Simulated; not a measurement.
## Sb: from a starting cell to a relaxed one

The start is a generated cell, Sb placed in the AFLOW prototype A_tI8_139_h (as in C). The structure is fully relaxed (lattice and positions, P = 0) with PBEsol (plane waves to 420 eV, PAW, scalar-relativistic). The first steps use a coarse 9×9×9 k-mesh.

The start:
```
Sb
1.0
   -3.76516     3.76516     2.16159
    3.76516    -3.76516     2.16159
    3.76516     3.76516    -2.16159
Sb
4
Cartesian
  1.34913   1.34913   0.00000
 -2.41603   2.41603   2.16159
  2.41603  -2.41603   2.16159
  2.41603   2.41603   2.16159
```

```json
{
 "initial_pressure": "+20.8 GPa (positive: the cell is compressed)",
 "largest_initial_force": "0.06 eV/Å, on Sb1, Sb2, Sb3, Sb4 (atoms numbered as listed)",
 "outcome": "The space group goes from I4/mmm (No. 139) to Pm-3m (No. 221); the end is AFLOW prototype A_cP1_221_a (A_h), with 1 atom in the primitive cell",
 "energy_released": "0.99 eV/atom",
 "volume_change": "-6.5 %, from 30.64 to 28.64 Å³/atom",
 "Shortest distances (start → end)": "The closest pairs of elements (up to four, under 3.6 Å), start → end: Sb–Sb 2.64 → 3.06 Å",
 "band_gap_at_the_end": "zero (metallic)",
 "optimiser_moves": "21"
}
```

It ends as:

```cif
data_Sb
_chemical_formula_sum 'Sb1'
_space_group_name_H-M_alt 'Pm-3m'
_space_group_IT_number 221
_space_group_name_Hall '-P 4 2 3'
_cell_length_a 3.05960
_cell_length_b 3.05960
_cell_length_c 3.05960
_cell_angle_alpha 90.000
_cell_angle_beta 90.000
_cell_angle_gamma 90.000
loop_
_atom_site_label
_atom_site_type_symbol
_atom_site_symmetry_multiplicity
_atom_site_Wyckoff_symbol
_atom_site_fract_x
_atom_site_fract_y
_atom_site_fract_z
_atom_site_occupancy
Sb1 Sb 1 b 0.50000 0.50000 0.50000 1
```

Final values are on a 15×15×15 k-mesh of the relaxed cell. No spin polarisation in the result. The relaxed primitive cell holds an odd number of electrons. A magnetic state may lie lower.

The run could not lose the symmetry of its start, so the end can be a saddle point.

The relaxed structure here is a generated cell of Sb: the first start was made by placing the elements on the sites of a structure type, and the end was not matched to a known phase here, so it may be hypothetical. Known forms of Sb include space group No. 166.
